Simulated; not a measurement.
La2Si3 under several functionals and dispersion corrections (calculated)

Starting cell:

```cif
data_structure
_symmetry_space_group_name_H-M 'P 1'
_symmetry_Int_Tables_number 1
_cell_length_a 7.8145
_cell_length_b 7.8145
_cell_length_c 7.8145
_cell_angle_alpha 150.172
_cell_angle_beta 147.860
_cell_angle_gamma 44.417
_cell_volume 125.90
loop_
_atom_site_label
_atom_site_type_symbol
_atom_site_fract_x
_atom_site_fract_y
_atom_site_fract_z
_atom_site_occupancy
La1 La 0.62606 0.62606 0.00000 1
La2 La 0.87523 0.37523 0.50000 1
Si1 Si 0.45995 0.95995 0.50000 1
Si2 Si 0.20532 0.20532 0.00000 1
Si3 Si 0.29744 0.79744 0.50000 1
```

Plane waves and PAW, scalar-relativistic (no spin–orbit coupling), 8×8×8 k-mesh. No spin polarisation. In the setting of the table the starting cell (space group Imm2) has 7.815 × 7.815 × 7.815 Å, angles 150.2 / 147.9 / 44.4°. Each functional was followed to zero pressure with shape and atoms relaxed, then fitted over four more volumes within ±4 % of it.

Question: Order the functionals by equilibrium volume, smallest first.
A. r2SCAN + rVV10
B. BLYP
C. PBEsol + D3(BJ)

Answer: C (23.26 Å³/atom), A (24.97 Å³/atom), B (26.49 Å³/atom).

Question: What are the cells and stiffnesses?

Answer: 
```
     functional  V0 (Å³/atom)                                                   cell  B0 (GPa)  B′ from the pressures               gap on the mesh  cutoff (eV)
PBEsol + D3(BJ)         23.26  7.612 × 7.612 × 7.612 Å, angles 149.9 / 148.1 / 44.4°        76                    3.3  zero (metallic on this mesh)          420
           BLYP         26.49  7.930 × 7.930 × 7.930 Å, angles 150.3 / 147.5 / 44.6°        59                    4.3  zero (metallic on this mesh)          420
 r2SCAN + rVV10         24.97  7.776 × 7.776 × 7.776 Å, angles 150.1 / 147.7 / 44.6°        71                    3.8  zero (metallic on this mesh)          500
```

The volumes span 13.9 %, from PBEsol + D3(BJ) to BLYP, and the stiffness falls as the cell grows.

Caveats: the structure was taken from the Materials Project database, whose cells are computed, and wasn't matched to a measured crystal.

Points behind the fit for BLYP:

```csv
V (Å³/atom),E − Emin (meV/atom),P (GPa)
25.449,8.12,2.59
25.979,1.90,1.21
26.509,0.00,-0.04
27.039,2.01,-1.16
27.570,7.53,-2.16
```

Run times: 18 of the runs behind this (inputs of 5 atoms) took 20 to 63 s of wall time each (median 24 s), on 8 threads of Arm Neoverse V1. Launch command: `dft run input.yaml --threads 8 --pin off --max-ram 12288MiB --backend cpu --events-out ev --progress --plain --runs-dir out`. The hosts were shared, and the program was a development build.
